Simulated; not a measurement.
W2CO2:
```
CELL_PARAMETERS angstrom
      3.10972     0.00000     0.00000
     -1.55486     2.69310     0.00000
      0.00000     0.00000    35.00000
ATOMIC_POSITIONS crystal
  O  0.33333 0.66667 0.43592
  W  0.66667 0.33333 0.46839
  C  0.00000 0.00000 0.50000
  W  0.33333 0.66667 0.53161
  O  0.66667 0.33333 0.56408
```
The layer is periodic in x and y and isolated along z.

Relaxed with PBE.

Question: Tabulate the total density of states from the unnamed program at the PBE level (PAW).

Answer: States/eV per cell of 5 atoms, means over 0.25 eV bins, energy of the bin centre from the Fermi level.

```csv
E (eV),total
-7.85,0.74
-7.60,2.19
-7.35,3.42
-7.10,3.54
-6.85,3.07
-6.60,5.29
-6.35,4.74
-6.10,2.69
-5.85,2.65
-5.60,4.02
-5.35,4.20
-5.10,4.84
-4.85,5.48
-4.60,3.07
-4.35,3.85
-4.10,2.58
-3.85,1.84
-3.60,1.82
-3.35,2.94
-3.10,0.69
-2.85,1.23
-2.60,1.37
-2.35,1.72
-2.10,2.41
-1.85,1.22
-1.60,1.07
-1.35,1.07
-1.10,1.10
-0.85,1.44
-0.60,1.69
-0.35,1.51
-0.10,1.49
0.15,1.55
0.40,1.85
0.65,3.46
0.90,2.94
1.15,2.29
1.40,1.79
1.65,6.47
1.90,9.83
2.15,3.83
2.40,2.38
2.65,1.10
2.90,1.20
3.15,1.96
3.40,1.03
3.65,0.60
3.90,0.49
4.15,0.43
4.40,0.54
4.65,0.68
```

Space group P-3m1 (M2XT2 MXene (fcc sites)-type). The layer was typed in or built on a layer type; whether it exists free-standing was not checked. Oxygen on the hollow sites over carbon, which may lie lower in energy and have a different density of states, was not compared. Symmetry was held in the PBE relaxation; its stability against distortions is not shown here. The run is not spin-polarised. No Hubbard U is applied. Scalar-relativistic: spin–orbit coupling is off unless named, which matters more the heavier the elements.

Potentials: the later of the program's two PAW sets.
